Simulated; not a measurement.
BaMoO3:
```cif
data_BaMoO3
_chemical_formula_sum 'Ba1 Mo1 O3'
_space_group_name_H-M_alt 'Pm-3m'
_space_group_IT_number 221
_space_group_name_Hall '-P 4 2 3'
_cell_length_a 4.05977
_cell_length_b 4.05977
_cell_length_c 4.05977
_cell_angle_alpha 90.000
_cell_angle_beta 90.000
_cell_angle_gamma 90.000
loop_
_atom_site_label
_atom_site_type_symbol
_atom_site_symmetry_multiplicity
_atom_site_Wyckoff_symbol
_atom_site_fract_x
_atom_site_fract_y
_atom_site_fract_z
_atom_site_occupancy
Ba1 Ba 1 b 0.50000 0.50000 0.50000 1
Mo1 Mo 1 a 0.00000 0.00000 0.00000 1
O1 O 3 d 0.00000 0.00000 0.50000 1
```

Relaxed with PBE.

Tabulate the valence density and the electron localisation function along the shortest Ba–O contact (2.87 Å), PBE (plane waves, PAW).



```
distance from Ba (Å)  density (e/Å³)   ELF
--------------------  --------------  ----
0.29                            0.58  0.01
0.43                            1.01  0.27
0.57                            1.35  0.67
0.72                            1.39  0.84
0.86                            1.13  0.88
1.00                            0.77  0.84
1.15                            0.46  0.69
1.29                            0.27  0.34
1.44                            0.18  0.11
1.58                            0.16  0.08
1.72                            0.20  0.19
1.87                            0.31  0.47
2.01                            0.56  0.71
2.15                            1.07  0.81
2.30                            2.15  0.82
2.44                            4.00  0.77
2.58                            5.98  0.59
```

The density is the valence pseudo-density with augmentation charge, so density and ELF within about 1 Å of a nucleus are not all-electron values.

The workflow started from a Materials Project entry (that database holds measured and hypothetical structures alike); the Crystallography Open Database copy checked does not list it. Its standing as an ambient phase is unchecked. Symmetry was held in the PBE relaxation; of distortions, only those at the zone centre were tested. No spin polarisation was allowed. No Hubbard U is applied. Scalar-relativistic: spin–orbit coupling is off unless named, which matters more the heavier the elements.

Potentials: the later of the program's two PAW sets.
